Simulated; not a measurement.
BaSnO3 (cubic perovskite, Pm-3m) at seven volumes, HSE06 in a plane-wave PAW code, scaled uniformly. One row is withheld.

| V (Å³/atom) | P (GPa) |
|---|---|
| 12.741 | 18.84 |
| 13.161 | ? |
| 13.581 | 5.24 |
| 14.001 | 0.02 |
| 14.421 | -4.40 |
| 14.841 | -8.09 |
| 15.261 | -11.19 |

Problem. Fit the shown pressures and predict the withheld one.

Solution. P = (3/2)B₀(x^(7/2) − x^(5/2))[1 + (3/4)(B′ − 4)(x − 1)] with x = (V₀/V)^(2/3). Least squares on the six rows gives V₀ = 14.002 Å³/atom, B₀ = 159 GPa, B′ = 4.75. At V = 13.161, x = 1.0422 and P = 11.41 GPa. The run itself gave 11.47 GPa.

The HSE06 relaxation kept the symmetry of its start. Spin–orbit coupling is left out wherever it is not named.

Potentials: the later of the program's two PAW sets.
